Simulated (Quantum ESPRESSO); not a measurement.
Field gradients of MgCdTe2 from the PAW reconstruction of the field gradient on a scalar-relativistic PBE ground state (a modified build of Quantum ESPRESSO, JTH datasets). The input of pw.x:

```
&CONTROL
  calculation = 'scf'
  prefix = 'x'
  pseudo_dir = './pseudo'
  outdir = './out'
  tprnfor = .true.
/
&SYSTEM
  ibrav = 0
  nat = 4
  ntyp = 3
  ecutwfc = 40
  ecutrho = 160
  occupations = 'fixed'
  nbnd = 21
/
&ELECTRONS
  conv_thr = 1e-11
/
ATOMIC_SPECIES
Mg 24.305 Mg.GGA_PBE-JTH.UPF
Cd 112.414 Cd.GGA_PBE-JTH.UPF
Te 127.600 Te.GGA_PBE-JTH.UPF
CELL_PARAMETERS angstrom
    4.613620000000     0.000000000000     0.000000000000
    0.000000000000     4.613620000000     0.000000000000
    0.000000000000     0.000000000000     6.490470000000
ATOMIC_POSITIONS crystal
Mg     0.500000000000     0.500000000000     0.500000000000
Cd     0.000000000000     0.000000000000    -0.000000000000
Te     0.000000000000     0.500000000000     0.255450000000
Te     0.500000000000     0.000000000000     0.744550000000
K_POINTS automatic
5 5 4 0 0 0
```
The geometry is a computed Materials Project entry, not a measured one. It is MgCdTe2 in P-4m2; whether this form has been observed was not checked. Stability against distortions was not tested.

Vzz is the sum of three terms, each taken along its main axis: the smooth valence density, the ions (nucleus and frozen core) with the augmentation charges of all other spheres, and the all-electron minus smooth density in the atom's own sphere. The split hangs on the datasets.  Cores are frozen. Cd, Te had no test against all-electron runs. Spin–orbit coupling is left out, a limit on Te.

```json
[
 {"site": "Cd (atom 2)", "smooth valence density": "0.013", "ions and other spheres": "-0.012", "own sphere": "…", "Vzz (a.u.)": "…"},
 {"site": "Te (atoms 3, 4)", "smooth valence density": "0.029", "ions and other spheres": "-0.039", "own sphere": "…", "Vzz (a.u.)": "…"}
]
```

Problem. Fill in the missing entries.

Solution. 
- Cd (atom 2), own sphere: -0.027
- Cd (atom 2), Vzz (a.u.): -0.027
- Te (atoms 3, 4), own sphere: -0.991
- Te (atoms 3, 4), Vzz (a.u.): -1.001
